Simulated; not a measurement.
LiNbO3:
Space group R3c, hexagonal axes (No. 161); a = b = 5.1373 Å, c = 13.8865 Å, α = β = 90.00°, γ = 120.00°

```tsv
atom	site	symmetry	x	y	z
Li	6a	3.	0.0000	0.0000	0.2022
Nb	6a	3.	0.0000	0.0000	0.4841
O	18b	1	0.0102	0.3780	0.2544
```
(The calculation used a cell of 10 atoms; values per cell refer to that cell.)

Relaxed at zero pressure with r²SCAN (plane waves, PAW).

Task: The volume is raised by 9 % and shape and atoms relax at that volume. What pressure results, and how do the axes share the change?

Result: -7.5 GPa; a 3.2 %, b 3.2 %, c 2.3 %; the energy rises by 25 meV/atom.

Task: The gap sampled on the k-mesh is 4.02 eV before. And after?

Result: 3.95 eV.

Task: Give the new structure.

Result: 
Space group R3c, hexagonal axes (No. 161); a = 5.3026 Å, b = 5.3026 Å, c = 14.2072 Å, α = 90.00°, β = 90.00°, γ = 120.00°

```json
[
 {"atom": "Li", "site": "6a", "symmetry": "3.", "x": "0.0000", "y": "0.0000", "z": "0.1987"},
 {"atom": "Nb", "site": "6a", "symmetry": "3.", "x": "0.0000", "y": "0.0000", "z": "0.4836"},
 {"atom": "O", "site": "18b", "symmetry": "1", "x": "0.0069", "y": "0.3951", "z": "0.2558"}
]
```

The phase is kept; no other phase was compared at this pressure.

The cell was relaxed with r²SCAN under the symmetry of its start. No spin polarisation was allowed. Scalar-relativistic: spin–orbit coupling is off unless named, which matters more the heavier the elements.

Potentials: the later of the program's two PAW sets.
